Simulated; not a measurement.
Nb$_{2}$H$_{2}$NO$_{2}$:
```
CELL_PARAMETERS angstrom
      2.93075     0.00000     0.00000
     -1.46537     2.53810     0.00000
      0.00000     0.00000    42.00000
ATOMIC_POSITIONS crystal
  H  0.33333 0.66667 0.40950
  O  0.33333 0.66667 0.43257
  Nb 0.66667 0.33333 0.46676
  N  0.00000 0.00000 0.50000
  Nb 0.33333 0.66667 0.53324
  O  0.66667 0.33333 0.56743
  H  0.66667 0.33333 0.59050
```
Free-standing layer in the xy plane with vacuum along z and no interaction between images.

Relaxed with r²SCAN+D4. Special points in fractions of this cell's reciprocal vectors: Γ (0.000, 0.000, 0.000); M (0.500, 0.000, 0.000); K (0.333, 0.333, 0.000).

### Question
List the band energies nearest the Fermi level at these points for r²SCAN+D4 with spin–orbit coupling in a plane-wave PAW code.

### Answer
In eV from the Fermi level; about four levels below and three above (degenerate sets whole), none deeper than 8.9 eV; … stands for higher levels left out; points with the same levels are listed once.

| k | below | above |
|---|---|---|
| Γ | -0.31 -0.31 -0.08 -0.08 | 0.11 0.11 0.72 0.72 |
| M | -4.08 -4.08 -1.37 -1.37 | … |
| K | -6.19 -6.19 -0.33 -0.33 | 0.19 0.19 0.27 0.27 |

Space group P-3m1 (M2XT2 MXene (fcc sites)-type). The layer was typed in or built on a layer type; whether it exists free-standing was not checked. Symmetry was held in the r²SCAN+D4 relaxation; its stability against distortions is not shown here. The workflow began spin-polarised and lost its moments.

Potentials: the later of the program's two PAW sets.
